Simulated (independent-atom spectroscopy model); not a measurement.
**X-ray reflectivity of SiO₂ / MgO**

Model calculation of the specular X-ray reflectivity by Parratt recursion with Névot-Croce roughness and Henke factors; no beam divergence or background; θ is the grazing angle of incidence, not 2θ. Photon energy 6930.3 eV; layers from the top.

```
layer  density (g/cm³)  thickness (nm)  roughness of its top (nm)
 SiO₂             2.13            25.3                       0.72
  MgO             3.58       substrate                        0.6
```

| θ (°) | log₁₀ R |
| --- | --- |
| 0.1 | -0.01 |
| 0.15 | -0.01 |
| 0.2 | -0.02 |
| 0.25 | -0.05 |
| 0.3 | -0.16 |
| 0.35 | -0.98 |
| 0.4 | -2.81 |
| 0.45 | -1.67 |
| 0.5 | -1.93 |
| 0.55 | -3.27 |
| 0.6 | -2.72 |
| 0.65 | -2.44 |
| 0.7 | -2.86 |
| 0.75 | -4.58 |
| 0.8 | -3.18 |
| 0.85 | -3.04 |
| 0.9 | -3.53 |
| 0.95 | -4.95 |
| 1 | -3.64 |
| 1.05 | -3.55 |
| 1.1 | -4.08 |
| 1.15 | -5.30 |
| 1.2 | -4.07 |
| 1.25 | -4.00 |
| 1.3 | -4.56 |
| 1.35 | -5.70 |
| 1.4 | -4.49 |
| 1.45 | -4.43 |
| 1.5 | -4.99 |
| 1.55 | -6.14 |
| 1.6 | -4.90 |
| 1.65 | -4.84 |
| 1.7 | -5.39 |
| 1.75 | -6.61 |
| 1.8 | -5.31 |
| 1.85 | -5.24 |
| 1.9 | -5.78 |
| 1.95 | -7.06 |
| 2 | -5.72 |
| 2.05 | -5.64 |
| 2.1 | -6.16 |
| 2.15 | -7.46 |
| 2.2 | -6.14 |
| 2.25 | -6.04 |
| 2.3 | -6.54 |
| 2.35 | -7.78 |
| 2.4 | -6.56 |
| 2.45 | -6.45 |
| 2.5 | -6.92 |
| 2.55 | -8.03 |
| 2.6 | -6.99 |
| 2.65 | -6.87 |
| 2.7 | -7.30 |
| 2.75 | -8.27 |
| 2.8 | -7.43 |
| 2.85 | -7.29 |
| 2.9 | -7.69 |
| 2.95 | -8.52 |
| 3 | -7.87 |
| 3.05 | -7.73 |

The reflectivity stays below one half from 0.35° on. Away from its ends the grid shows 14 minima deeper than 0.02 in log₁₀ R, and log₁₀ R is -7.7 at 3.05°.
